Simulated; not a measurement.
Monolayer ScN4Si2 (MA2Z4 (octahedral core, outer Z over the far inner Z)-type, P-3m1 in the vacuum cell, 7 atoms) under equal strain ε along x and y, atoms relaxed, PBE in a plane-wave PAW code. Strained cells keep size and symmetry, so buckling is not allowed; words on stability below refer to the unstrained layer.

| ε (%) | tension xx (N/m) |
|---|---|
| -4 | -24.44 |
| -2 | -11.22 |
| 0 | 0.00 |
| 2 | ? |
| 4 | 15.66 |

### Question
Fit the shown tensions and predict the withheld one.

### Answer
A parabola gives σ = -0.04 + 501.6ε + (-2722)ε² N/m, whose slope estimates C11 + C12. At ε = 0.02 that is 8.90 N/m. The run itself gave 8.99 N/m.

The layer was typed in or built on a layer type; whether it exists free-standing was not checked. The cell was relaxed with PBE under the symmetry of its start; its stability against distortions is not shown here. The workflow began spin-polarised and lost its moments. The strained layers were run without starting moments.

Potentials: the earlier of the program's two PAW sets.
